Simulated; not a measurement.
**Two-dimensional W2CS2, first-principles data**

W2CS2:
```yaml
crystal:
  lattice:
    - [3.27749, 0.00000, 0.00000]
    - [-1.63874, 2.83839, 0.00000]
    - [0.00000, 0.00000, 37.00000]
  atoms:
    - { symbol: S, position: [0.33333, 0.66667, 0.42775] }
    - { symbol: W, position: [0.66667, 0.33333, 0.47136] }
    - { symbol: C, position: [0.00000, 0.00000, 0.50000] }
    - { symbol: W, position: [0.33333, 0.66667, 0.52864] }
    - { symbol: S, position: [0.66667, 0.33333, 0.57225] }
```
The layer is periodic in x and y and isolated along z.

Method: plane-wave PAW PBE. Lattice and atoms are relaxed at this level; other levels are named.

### Structure

```yaml
In-plane lattice: a = 3.277 Å
distance_between_the_outermost_nuclei: 5.35 Å
```

### Electronic structure

```yaml
electronic_character: metallic
work_function: 5.13 eV
Gap with spin–orbit coupling: none
```

### Phonons

```yaml
highest_zone_centre_frequency: 682 cm⁻¹
Dynamical stability at Γ: no clearly imaginary mode
```

Space group P-3m1 (M2XT2 MXene (fcc sites)-type). The layer was typed in or built on a layer type; whether it exists free-standing was not checked. Symmetry was held in the PBE relaxation. The run is not spin-polarised. As this level gives no gap, phonon frequencies hold no LO–TO term and depend on the k-mesh and smearing (Fermi–Dirac, 0.1 eV here). Scalar-relativistic: spin–orbit coupling is off unless named, which matters more the heavier the elements.

Potentials: the later of the program's two PAW sets.
